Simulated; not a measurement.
SiO2 (P3_121), relaxed with PBE (plane waves, PAW): a = b = 5.0214 Å, c = 5.5099 Å, α = β = 90.00°, γ = 120.00°.

gap (eV): 5.68
ΔH_f (eV/atom): -2.76
electron conductivity mass (mₑ): 0.50

### Question
The same phase is relaxed and computed with r²SCAN in the same code. What are the cell and these values now?

### Answer
a = b = 4.9206 Å, c = 5.4166 Å, α = β = 90.00°, γ = 120.00°.

* **gap (eV)**: 6.60
* **ΔH_f (eV/atom)**: -2.99
* **electron conductivity mass (mₑ)**: 0.49

All cells were relaxed under the symmetry of their starts (and spin orders); stability against distortions was not tested throughout.

Potentials: the earlier of the program's two PAW sets. The files were generated under PBE; for other functionals the program regenerates the frozen cores, and for LDA and PBEsol the local potential too.

The program is a plane-wave DFT code.

Formation energies count from the lowest solids of the elements computed at the same level, not from gases.
